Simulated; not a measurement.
**Computed properties of AlOs**

AlOs:
Space group Pm-3m (No. 221); a = 2.993 Å, b = 2.993 Å, c = 2.993 Å, α = 90.00°, β = 90.00°, γ = 90.00°

```json
[
 {"atom": "Al", "site": "1b", "symmetry": "m-3m", "x": "0.5000", "y": "0.5000", "z": "0.5000"},
 {"atom": "Os", "site": "1a", "symmetry": "m-3m", "x": "0.0000", "y": "0.0000", "z": "0.0000"}
]
```

Space group Pm-3m (No. 221), CsCl type; conventional cell a = b = c = 2.9925 Å, α = β = γ = 90.00°.

Method: PBEsol in a plane-wave PAW code. Structure relaxed to zero pressure with the same functional. Other levels are named where they apply.

Cell and energy:

```
Quantity                                                      Result
-----------------------------------------------------  -------------
Volume per atom                                             13.40 Å³
Density                                                  13.46 g/cm³
Formation energy from the elements (no fitted shifts)  -0.35 eV/atom
```

Electronic structure:

```
Quantity                                                                     Value
------------------------------------  --------------------------------------------
Electronic character                                             metallic (no gap)
Density of states at the Fermi level  0.65 states/eV per atom (mean over ±0.08 eV)
Gap with spin–orbit coupling                                       none (metallic)
```

Mechanics:

```
Item                                                                          Result
--------------------------------------------  --------------------------------------
Bulk modulus (Birch–Murnaghan fit)                                           251 GPa
Pressure derivative B′                                                           4.4
Elastic constants (relaxed ions, GPa)                C11 = 375, C12 = 189, C44 = 164
Mechanical stability                          stable (all eigenvalues of C positive)
Hill bulk and shear moduli                                           251 and 131 GPa
Young's modulus                                                              334 GPa
Poisson's ratio                                                                 0.28
Debye temperature from the elastic constants                                   435 K
```

Phonons:

```
Item                                            Value
-----------------------------  ----------------------
Highest zone-centre frequency               327 cm^-1
Zone-centre stability          no imaginary mode at Γ
```

The cell is a constructed one: a structure type filled with these elements; the Crystallography Open Database copy checked does not list it. Whether it is the stable phase at ambient conditions was not checked. The cell was relaxed with PBEsol under the symmetry of its start. The run is not spin-polarised. As this level gives no gap, shear constants depend on the k-mesh and smearing (Fermi–Dirac, 0.1 eV here). As this level gives no gap, phonon frequencies hold no LO–TO term and depend on the k-mesh and smearing (Fermi–Dirac, 0.1 eV here). The references are the lowest solids computed at this level, not always the standard phases. Spin–orbit coupling is left out wherever it is not named.

Potentials: the earlier of the program's two PAW sets. The files were generated under PBE; for other functionals the program regenerates the frozen cores, and for LDA and PBEsol the local potential too.
